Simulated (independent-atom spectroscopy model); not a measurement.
Angle-resolved photoemission from 0.63 nm TiO₂ on GaN

Simulated: angle-resolved photoelectron peak ratio of a uniform film on a substrate, with effective attenuation lengths from TPP-2M inelastic mean free paths (nominal band gaps) corrected for elastic scattering by the single-scattering albedo, Dirac-Hartree-Slater cross sections, magic-angle geometry in the dipole approximation. Angles are from the surface normal. Film TiO₂ (4.08 g/cm³) on GaN (6.15 g/cm³), photon energy 5414.7 eV, peaks Ti 1s (film) and Ga 2s (substrate).

Attenuation lengths: 0.937 nm for the film peak in the film, 6.25 nm for the substrate peak in the film and 5.36 nm in the substrate.

The ratio is R = R∞·[1 − exp(−d/(L_f cos θ))]/exp(−d/(L_s cos θ)), with L_f and L_s the first two lengths and R∞ = 0.6576 the ratio of the bulk signals, which holds the third.

```tsv
emission angle (°)	film/substrate ratio
0	0.356
10	0.360
20	0.374
30	0.399
40	0.438
45	0.465
50	0.499
55	0.541
```
